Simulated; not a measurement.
Consider the following.

Sr3BiN:
```
CELL_PARAMETERS angstrom
      5.17116     0.00000     0.00000
      0.00000     5.17116     0.00000
      0.00000     0.00000     5.17116
ATOMIC_POSITIONS crystal
  Sr 0.50000 0.50000 0.00000
  Sr 0.00000 0.50000 0.50000
  Sr 0.50000 0.00000 0.50000
  Bi 0.00000 0.00000 0.00000
  N  0.50000 0.50000 0.50000
```

This is the PBEsol-relaxed structure.

### Question
All from the unnamed program at the PBEsol level (PAW), unless another level is named. Give the Debye temperature from the elastic constants.

### Answer
283 K.

### Question
What about the elastic constants (relaxed ions, GPa)?

### Answer
C11 = 104, C12 = 19.8, C44 = 38.6.

Space group Pm-3m (anti-perovskite). The first step of the workflow began from a Materials Project structure, measured or hypothetical; the Crystallography Open Database copy checked does not list it. Whether it is the stable phase at ambient conditions was not checked. The PBEsol relaxation kept the symmetry of its start; whether a distortion lowers the energy is not shown. Scalar-relativistic: spin–orbit coupling is off unless named, which matters more the heavier the elements.

Potentials: the later of the program's two PAW sets.
